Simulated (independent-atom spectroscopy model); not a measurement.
## X-ray reflectivity of Be / C / Ni / Si

Calculated: specular X-ray reflectivity by Parratt recursion with Névot-Croce roughness and Henke factors; no beam divergence or background; θ is the grazing angle of incidence, not 2θ. Photon energy 8047.8 eV; layers from the top.

| layer | density (g/cm³) | thickness (nm) | roughness of its top (nm) |
| --- | --- | --- | --- |
| Be | 1.66 | 2.21 | 0.43 |
| C | 2.01 | 39.6 | 0.4 |
| Ni | 7.84 | 7.49 | 0.59 |
| Si | 2.33 | substrate | 0.84 |

(θ (°), log₁₀ R): (0.070, 0.00), (0.090, 0.00), (0.110, 0.00), (0.130, 0.00), (0.150, 0.00), (0.170, 0.00), (0.190, 0.00), (0.210, -0.01), (0.230, -0.08), (0.250, -0.04), (0.270, -0.13), (0.290, -0.19), (0.310, -0.17), (0.330, -0.25), (0.350, -0.41), (0.370, -0.42), (0.390, -0.43), (0.410, -0.58), (0.430, -0.79), (0.450, -0.84), (0.470, -0.86), (0.490, -1.02), (0.510, -1.31), (0.530, -1.46), (0.550, -1.47), (0.570, -1.61), (0.590, -1.98), (0.610, -2.44), (0.630, -2.49), (0.650, -2.55), (0.670, -2.90), (0.690, -3.42), (0.710, -3.63), (0.730, -3.98), (0.750, -3.34), (0.770, -2.84), (0.790, -2.69), (0.810, -2.78), (0.830, -2.91), (0.850, -2.77), (0.870, -2.63), (0.890, -2.64), (0.910, -2.80), (0.930, -2.90), (0.950, -2.83), (0.970, -2.79), (0.990, -2.91), (1.010, -3.13), (1.030, -3.22), (1.050, -3.17), (1.070, -3.21), (1.090, -3.45), (1.110, -3.80), (1.130, -3.88), (1.150, -3.79), (1.170, -3.88), (1.190, -4.22), (1.210, -4.89), (1.230, -5.32), (1.250, -4.64)

The reflectivity stays below one half from 0.35° on. Away from its ends the grid shows 8 minima deeper than 0.02 in log₁₀ R, and log₁₀ R is -4.6 at 1.25°.
